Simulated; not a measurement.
MgSe:
```
MgSe
1.0
    0.00000     2.73606     2.73606
    2.73606     0.00000     2.73606
    2.73606     2.73606     0.00000
Mg Se
1 1
Direct
  0.50000   0.50000   0.50000
  0.00000   0.00000   0.00000
```

Relaxed with r²SCAN. Special points in fractions of this cell's reciprocal vectors: Γ (0.000, 0.000, 0.000); X (0.500, 0.000, 0.500); U (0.625, 0.250, 0.625); K (0.375, 0.375, 0.750); L (0.500, 0.500, 0.500); W (0.500, 0.250, 0.750).

**Question.** List the band energies nearest the valence-band maximum at these points for the unnamed program at the r²SCAN level (PAW).

**Answer.** In eV from the valence-band maximum; about four levels below and three above (degenerate sets whole), none deeper than 8.9 eV; points with the same levels are listed once.

| k | below | above |
|---|---|---|
| Γ | 0.00 0.00 0.00 | 3.44 8.03 8.03 8.03 |
| X | -4.26 -1.79 -1.79 | 2.48 4.56 12.75 |
| U | -3.76 -3.28 -1.44 | 3.69 6.91 9.66 |
| L | -4.91 -0.60 -0.60 | 4.52 6.72 6.72 |
| W | -3.30 -3.30 -2.47 | 5.15 7.72 8.24 8.24 |

Space group Fm-3m (rock salt). The cell was relaxed with r²SCAN under the symmetry of its start. The volume moved by -30 % from the start of the relaxation. Spin–orbit coupling is left out wherever it is not named.

Potentials: the later of the program's two PAW sets.
